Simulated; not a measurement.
Li2O2:
```yaml
crystal:
  lattice:
    - [3.11211, 0.00000, 0.00000]
    - [-1.55605, 2.69516, 0.00000]
    - [0.00000, 0.00000, 7.59441]
  atoms:
    - { symbol: Li, position: [0.00000, 0.00000, 0.00000] }
    - { symbol: Li, position: [0.00000, 0.00000, 0.50000] }
    - { symbol: Li, position: [0.33333, 0.66667, 0.25000] }
    - { symbol: Li, position: [0.66667, 0.33333, 0.75000] }
    - { symbol: O, position: [0.33333, 0.66667, 0.64939] }
    - { symbol: O, position: [0.66667, 0.33333, 0.35061] }
    - { symbol: O, position: [0.66667, 0.33333, 0.14939] }
    - { symbol: O, position: [0.33333, 0.66667, 0.85061] }
```

Relaxed with r²SCAN. Independent-particle spectrum: no excitons, no local fields, no scissors shift; 0.1 eV broadening; ε₁ of the summed bands alone.

Question: Tabulate the dielectric function from DFT-r²SCAN with PAW potentials.

Answer: 

```tsv
E (eV)	ε₁ xx	ε₂ xx	ε₁ zz	ε₂ zz
0.0	2.35	0.00	3.96	0.00
0.3	2.36	0.00	3.96	0.00
0.6	2.36	0.00	3.98	0.00
0.9	2.37	0.00	4.00	0.00
1.2	2.38	0.00	4.03	0.00
1.5	2.40	0.00	4.08	0.00
1.8	2.43	0.00	4.14	0.00
2.1	2.47	0.00	4.22	0.00
2.4	2.53	0.00	4.31	0.00
2.7	2.68	0.01	4.44	0.00
3.0	2.78	0.38	4.62	0.01
3.3	2.58	0.49	4.85	0.05
3.6	2.47	0.52	5.12	0.16
3.9	2.30	0.67	5.44	0.36
4.2	2.04	0.40	5.77	0.68
4.5	2.11	0.19	6.05	1.14
4.8	2.25	0.09	6.21	1.70
5.1	2.42	0.12	6.32	2.27
5.4	2.51	0.26	6.69	2.91
5.7	2.45	0.52	8.18	6.63
6.0	2.04	0.26	0.05	5.06
6.3	2.27	0.06	1.27	2.33
6.6	2.40	0.06	2.12	1.15
6.9	2.48	0.05	3.25	0.30
7.2	2.60	0.04	4.83	0.04
7.5	2.72	0.08	7.07	0.31
7.8	2.84	0.13	8.43	3.51
8.1	2.98	0.26	7.90	5.94
8.4	2.90	0.40	6.17	7.83
8.7	2.84	0.37	4.31	9.38
9.0	3.02	0.15	1.28	7.90
9.3	3.34	0.17	1.67	7.41
9.6	3.84	0.25	0.00	9.80
9.9	4.02	1.17	-4.96	7.04
10.2	3.69	1.40	-2.79	3.76
10.5	3.63	1.42	-1.97	3.51
10.8	3.95	1.67	-1.79	3.41
11.1	4.08	2.24	-2.25	3.42
11.4	3.57	2.94	-2.65	2.28
11.7	3.21	3.40	-2.53	1.40
12.0	2.18	3.37	-1.86	0.23
```

Question: From ε at 3.4 eV (xx: 2.53 + 0.50i), find n, k, the normal reflectivity and the absorption coefficient.

Answer: n = 1.60, k = 0.156, R = 6 %, α = 2kE/ħc = 54000 cm⁻¹.

With all bands, ε∞ without local fields is 2.52 (xx = yy), 4.10 (zz).

Space group P6_3/mmc. The first step of the workflow began from a Materials Project structure, measured or hypothetical; the Crystallography Open Database files this formula in space group No. 194, but the cells were not matched. Whether it is the stable phase at ambient conditions was not checked. Symmetry was held in the r²SCAN relaxation; whether a distortion lowers the energy is not shown.

Potentials: the later of the program's two PAW sets.
